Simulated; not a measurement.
A scan (energy against volume; even scaling of the relaxed cell, symmetry kept) gave these values. Calculation: PBEsol (plane waves to 420 eV, PAW, scalar-relativistic).

The bulk modulus at fixed cell shape B₀ (third-order Birch-Murnaghan fit) is 51.1 GPa and the pressure derivative B₀′ (fit) is 5.3. The equilibrium volume of the fit comes out as 18.30 Å³/atom.

Task: Of these crystals, all scanned alike, which one is it?
A. Ru (hcp, Mg type)
B. YTe (space group P-6m2)
C. CoSn (CoSn type, space group P6/mmm)
D. Tl(CuS)₂ (space group I4/mmm)

Result: D, Tl(CuS)₂ (space group I4/mmm). The others have, for the bulk modulus at fixed cell shape: CoSn 146 GPa, YTe 67.3 GPa, Ru 346 GPa

All were relaxed with their symmetry unable to fall. CoSn is run without spin polarisation. Ru is run without spin polarisation. Spin-orbit coupling is left out. This structure of YTe comes from the Materials Project and wasn't matched to a measured cell, so whether it has been observed is unchecked; the measured ambient cells at hand have space group No. 225. Tl(CuS)2 is run without spin polarisation. YTe is run without spin polarisation. With the shape held, the modulus is that of even scaling; a crystal free to change shape is softer.

(Under strain, the slope of the energy per volume gives the stress and its curvature an elastic modulus.)
